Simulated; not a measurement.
# SnSb: from a starting cell to a relaxed one

The start is a relaxed SnSb cell, doubled along one cell vector, shaken by Gaussian noise of σ = 0.08 Å a coordinate. Cell shape, volume and atoms are optimised at zero target pressure with PBEsol (plane waves to 420 eV, PAW, scalar-relativistic). The first steps use a coarse 9×9×5 k-mesh.

The start:
```yaml
crystal:
  lattice:
    - [0.00000, 3.04314, 3.04314]
    - [3.04314, 0.00000, 3.04314]
    - [6.08629, 6.08629, 0.00000]
  atoms:
    - { symbol: Sb, position: [0.47420, 0.51877, 0.23977] }
    - { symbol: Sb, position: [0.46727, 0.48563, 0.76451] }
    - { symbol: Sn, position: [0.02303, 0.01709, 0.99601] }
    - { symbol: Sn, position: [0.00834, 0.95499, 0.50828] }
```

- Energy released = 0.05 eV/atom
- Shortest distances (start → end) = The closest pairs of elements (up to four, under 3.6 Å), start → end: Sb–Sn 2.78 → 3.04 Å
- Band gap at the end = zero (metallic)
- Optimiser moves = 8

Relaxed structure:

```cif
data_Sb4Sn4
_chemical_formula_sum 'Sb4 Sn4'
_space_group_name_H-M_alt 'Fm-3m'
_space_group_IT_number 225
_space_group_name_Hall '-F 4 2 3'
_cell_length_a 6.08668
_cell_length_b 6.08668
_cell_length_c 6.08668
_cell_angle_alpha 90.000
_cell_angle_beta 90.000
_cell_angle_gamma 90.000
loop_
_atom_site_label
_atom_site_type_symbol
_atom_site_symmetry_multiplicity
_atom_site_Wyckoff_symbol
_atom_site_fract_x
_atom_site_fract_y
_atom_site_fract_z
_atom_site_occupancy
Sb1 Sb 4 a 0.00000 0.00000 0.00000 1
Sn1 Sn 4 b 0.50000 0.50000 0.50000 1
```
(The calculation used a cell of 2 atoms; values per cell refer to that cell.)

Final values are on a 13×13×13 k-mesh of the relaxed cell. No spin polarisation in the result. The relaxed primitive cell holds an odd number of electrons. A magnetic state may lie lower.
